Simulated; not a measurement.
Crystals of one structure type (CsCl type) and one family of elements, relaxed and computed with DFT-PBEsol with PAW potentials.

```csv
crystal,V (Å³/atom),K_Hill (GPa)
AlCo,11.24,194
GaCo,11.45,?
AlRh,13.12,212
AlIr,13.36,246
GaIr,13.76,244
```

Q: Fit a straight line to ln K against ln V and predict the withheld value.

A: Least squares on the 4 shown rows: ln K = 1.12 × ln V + (2.549), with a scatter of 5 %. For GaCo this gives 196. The run itself gave 201, within the scatter. The positive slope reflects the change of transition metal from Co to Rh and Ir, not an effect of volume itself: expanding any one of these crystals would normally soften it.

Standing as an ambient phase not checked: AlRh, CsCl type; AlIr, CsCl type; GaIr, CsCl type. Began spin-polarised and lost the moments: AlCo, CsCl type; GaCo, CsCl type. Perhaps ordered models of mixed-site phases: AlRh, CsCl type; AlIr, CsCl type. All cells were relaxed under the symmetry of their starts (and spin orders); stability against distortions was not tested throughout. Rows with no word on spin ran without spin polarisation. Scalar-relativistic: spin–orbit coupling is off unless named, which matters more the heavier the elements.

Potentials: the later of the program's two PAW sets.
